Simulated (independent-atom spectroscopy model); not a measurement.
**Microprobe k-ratios of Cr₂B**

Material: Cr₂B, density 6.572 g/cm³ (from a cell in the Crystallography Open Database). k-ratios are calculated against notional pure-element standards by Monte Carlo with 8000 tracks; absorption is included, secondary fluorescence is not, and H to Be give no line. Absorption of lines under 1 keV comes from tables that are poor there, so their k-ratios are uncertain by tens of per cent; lines near an edge of the matrix are ill-defined too.

Beam 10 keV at normal incidence, take-off angle 40°.

```
 line  mass share (%)  k-ratio  k / mass fraction  escaping fraction  mean depth (nm)
Cr Kα            90.6    0.879               0.97               0.99               84
 B Kα             9.4   0.0411               0.44               0.18              150
```

Run: 0.51 s of CPU time on 1 thread of Intel(R) Xeon(R) Processor @ 2.60GHz (shared host), peak memory 0.87 GiB. The time includes the standards where they had not yet been cached.
